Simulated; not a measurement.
MgAl3N3O in space group Pm (No. 6; Pearson symbol mP8) at seven volumes, PBE (plane waves, PAW), shape and atoms relaxed at each. One row is withheld.

```json
[
 {"V (Å³/atom)": "10.149", "P (GPa)": "17.93", "gap on the k-mesh (eV)": "2.30"},
 {"V (Å³/atom)": "10.484", "P (GPa)": "?", "gap on the k-mesh (eV)": "?"},
 {"V (Å³/atom)": "10.819", "P (GPa)": "5.11", "gap on the k-mesh (eV)": "1.93"},
 {"V (Å³/atom)": "11.153", "P (GPa)": "0.01", "gap on the k-mesh (eV)": "1.77"},
 {"V (Å³/atom)": "11.488", "P (GPa)": "-4.37", "gap on the k-mesh (eV)": "1.63"},
 {"V (Å³/atom)": "11.822", "P (GPa)": "-8.11", "gap on the k-mesh (eV)": "1.49"},
 {"V (Å³/atom)": "12.157", "P (GPa)": "-11.30", "gap on the k-mesh (eV)": "1.37"}
]
```

**Question.** Fit the shown pressures and predict the withheld one.

**Answer.** P = (3/2)B₀(x^(7/2) − x^(5/2))[1 + (3/4)(B′ − 4)(x − 1)] with x = (V₀/V)^(2/3). Least squares on the six rows gives V₀ = 11.154 Å³/atom, B₀ = 157 GPa, B′ = 4.08. At V = 10.484, x = 1.0422 and P = 11.04 GPa. The run itself gave 11.04 GPa.

**Question.** Do the same for the gap.

**Answer.** A parabola in y = ln(V/V₀) gives E_g = 1.77 + (-5.1)y + (5)y² eV; at y = -0.0619 that is 2.11 eV. The run gave 2.11 eV.

The start of the workflow was typed in or built on a structure type; neither database checked (COD, Materials Project) lists it. Its standing as an ambient phase is unchecked. Symmetry was held in the PBE relaxation; its stability against distortions is not shown here.

Potentials: the earlier of the program's two PAW sets.
